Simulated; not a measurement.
## Pa2Si in the antifluorite structure

Method: PBEsol, scalar-relativistic; collinear spin; PAW, 420 eV, 8×8×8 k-mesh, Gaussian smearing of 0.05 eV; PAW files: the program's generated set soft_2.

```
CELL_PARAMETERS angstrom
0.00000 3.27689 3.27689
3.27689 0.00000 3.27689
3.27689 3.27689 0.00000
ATOMIC_POSITIONS crystal
Pa 0.25000 0.25000 0.25000
Pa 0.75000 0.75000 0.75000
Si 0.00000 0.00000 0.00000
```

The start was a prototype's sites filled with these elements, not a measured cell.

Magnetic state: non-magnetic, site spin moments none.

The run above is the reference. The same cell was run again with other input settings; several of them aren't fit for production, so the rows show the settings' effect and aren't properties of the material.

| keys changed | outcome | ΔE (meV/atom) | P (GPa) | gap on the mesh (eV) | cell moment (μB) | largest force component (eV/Å) | SCF iterations | rough core-seconds | new warnings |
| --- | --- | --- | --- | --- | --- | --- | --- | --- | --- |
| none (reference) | converged | 0.0 | 0.0 | metal | 0.00 | 0.000 | – | – | – |
| basis.ecutwfc: 420 → "400 eV" | converged | 0.5 | 0.0 | metal | 0.00 | 0.000 | 12 | 14 | cutoff below recommended |

ΔE is the energy with the smearing extrapolated to zero. It is left out where the change alters the Hamiltonian or the spin treatment. The varied runs start from atomic densities (corrected by the program's trained start where that serves), with the default search for lower states unless a row changes it.

(1) What happens with these changes: kpoints.mp_grid.grid: [8, 8, 8] → [3, 3, 3]?

(2) What happens with these changes: basis.ecutwfc: 420 → "800 eV"; kpoints.mp_grid.grid: [8, 8, 8] → [4, 4, 4]; scf.mixing.preconditioner: "local_kerker"?

Answers:

(1) outcome converged, ΔE (meV/atom) 66.1, P (GPa) 2.1, gap on the mesh (eV) metal, cell moment (μB) 2.22, largest force component (eV/Å) 0.000, SCF iterations 10, rough core-seconds 5.

(2) outcome converged, ΔE (meV/atom) -12.4, P (GPa) -0.3, gap on the mesh (eV) metal, cell moment (μB) 0.13, largest force component (eV/Å) 0.000, SCF iterations 13, rough core-seconds 11.

2 further runs (cut off, refused for memory, with changed atoms or starts, or in doubt) are left out.

Of the reference: For elements this heavy, spin–orbit coupling would shift levels and gaps; it isn't included here. The starting moments died out; a magnetic state reached from other starts isn't excluded.
